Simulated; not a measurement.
HfSiO4 (zircon type, space group I4_1/amd)

```
HfSiO4
1.0
   -3.32276     3.32276     3.00706
    3.32276    -3.32276     3.00706
    3.32276     3.32276    -3.00706
O Si Hf
8 2 2
Direct
  0.13473   0.31892   0.81581
  0.61527   0.93108   0.68419
  0.24689   0.93108   0.31581
  0.50311   0.31892   0.18419
  0.68108   0.86527   0.18419
  0.06892   0.75311   0.68419
  0.06892   0.38473   0.31581
  0.68108   0.49689   0.81581
  0.50000   0.50000   0.00000
  0.25000   0.75000   0.50000
  0.75000   0.25000   0.50000
  0.00000   0.00000   0.00000
```

The slice is a (-1 -1 2) plane (indices of the conventional cell) through the point (0.681, 0.497, 0.816) (fractional), spanned by u = [111] and v = [1 -1 0] in vectors of this cell: u (5.58 Å) and v (9.40 Å, at 90° to u). It covers one period; positions are fractions (u, v).

Method: PBE (plane waves to 420 eV, PAW, scalar-relativistic). k mesh 6×6×6. Near the nuclei the fields are pseudised (PAW); where an atom keeps semicore shells as valence, they peak there. HfSiO4 is run without spin polarisation. HfSiO4 was relaxed with its symmetry unable to fall. Relaxed HfSiO4 has the space group of a phase filed in the COD or a table of measured cells, and wasn't matched to it further. Spin-orbit coupling is left out, though Hf is heavy.

Problem. Predict the map of the electron localisation function (ELF) on the slice.

Solution. 
```
|x896100148874002798|
|9973000002220001689|
|8631001000000000367|
|3211221100000000023|
|0012453100244200000|
|0014675202687520000|
|0013664104899731000|
|0001342016999741000|
|0000110026998621110|
|0000000013665212442|
|2000000001221126886|
|5100023210000279998|
|7200478852001698789|
|7102799996102797x79|
|6104898898301799899|
|300599xx98500589998|
|0003898898400257863|
|0001489997300012210|
|1221147874100000000|
|5764112321000000002|
|8997411100000011004|
|8998620000000243103|
|6998520000002566202|
|4776300000002576310|
|1343100000001344210|
|0000000134311121100|
|0000001578752000000|
|3310004899986100001|
|8862005996698400037|
|999500599xx99500489|
|x897104998899401799|
|xx9820169999720289x|
```
Scale: ten equal steps from 0.01 (start of '0') to 0.85 (end of '9'), in the order '0123456789'. Values: electron localisation function (ELF). The map has 19 points along u (one character each, u = 0 at the left) and 32 along v (v = 0 in the bottom row). Points within 0.3 Å of a nucleus are blanked (x), as the pseudised field means little there.
